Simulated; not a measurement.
Energies of structures of InSb at several levels, each column relative to the first row (F-43m, cF8, zinc blende type), in eV/atom. Geometries are relaxed with PBEsol (plane waves to 420 eV, PAW, scalar-relativistic) unless a column says relaxed; all runs are the program, PAW (cutoffs: HSE06 on this geometry 420 eV, r2SCAN on this geometry 500 eV). Columns compare only within themselves.

| structure | PBEsol | HSE06 on this geometry | r2SCAN on this geometry |
|---|---|---|---|
| F-43m, cF8, zinc blende type | 0.00 | 0.00 | 0.000 |
| P6₃mc, hP8, AFLOW prototype AB_hP8_186_ab_ab (B5, as in SiC) | 0.00 | 0.00 | – |
| P6₃mc, hP4, wurtzite type | +0.01 | 0.00 | [?] |
| P4₂/mnm, tP8, AFLOW prototype AB_tP8_136_g_f (as in BeO) | +0.07 | +0.06 | – |
| Fm-3m, cF8, rock salt type | +0.08 | – | [?] |

Task: Some entries are withheld; supply them.

Result: 
- P6₃mc, hP4, wurtzite type, r2SCAN on this geometry: +0.010
- Fm-3m, cF8, rock salt type, r2SCAN on this geometry: +0.20

At HSE06 on this geometry, F-43m, cF8, zinc blende type and P6₃mc, hP8, AFLOW prototype AB_hP8_186_ab_ab (B5, as in SiC) are level within the accuracy, and so is P6₃mc, hP4, wurtzite type at the digits shown. At r2SCAN on this geometry the lowest of those computed is still F-43m, cF8, zinc blende type. HSE06 energies come from a coarser k-mesh.

1 run with a doubtful electronic state, a coarser numerical grid, an end not at rest or a source that can't be used is left out. Each run could gain symmetry but not lose that of its start, so entries can be saddle points. From databases, or of a type measured for this composition: F-43m, cF8, zinc blende type; the others are generated cells (placed on structure types, drawn at random, substituted or restacked) that were not matched to a known phase here. Energies are at zero temperature and pressure, without zero-point motion. No spin polarisation in the result. Spin-orbit coupling is missing; with elements this heavy it can move band edges by tenths of an eV or more.
